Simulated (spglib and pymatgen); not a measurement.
## BaP₃ structure problem

Space group C2/m (No. 12); a = 11.8001 Å, b = 7.7339 Å, c = 4.7877 Å, α = 90.00°, β = 112.49°, γ = 90.00°

```
atom  site  symmetry       x       y       z
----  ----  --------  ------  ------  ------
Ba      4i         m  0.1738  0.0000  0.3154
P       4i         m  0.4096  0.0000  0.0238
P       8j         1  0.4176  0.2308  0.2917
```

List the spots of the zero-order Laue zone for the beam along [101].

one of each Friedel pair, out to 0.84 1/Å (kinematic intensities, thin crystal, no double diffraction; above 0.5 % of the strongest):

```tsv
hkl	g (1/Å)	d (Å)	I (%)
1 1 -1	0.246	4.070	13
1 -1 -1	0.246	4.070	13
020	0.259	3.867	29
2 0 -2	0.418	2.393	0.9
2 2 -2	0.491	2.035	0.5
2 -2 -2	0.491	2.035	0.5
040	0.517	1.933	100
3 1 -3	0.640	1.562	8.6
3 -1 -3	0.640	1.562	8.6
1 5 -1	0.679	1.472	5.5
1 -5 -1	0.679	1.472	5.5
3 3 -3	0.737	1.357	3.0
3 -3 -3	0.737	1.357	3.0
060	0.776	1.289	6.6
4 0 -4	0.836	1.197	29
```

Coordinates from mp-7808 of the Materials Project (computed, not measured). Analysis: spglib and pymatgen, 0.01 Å.
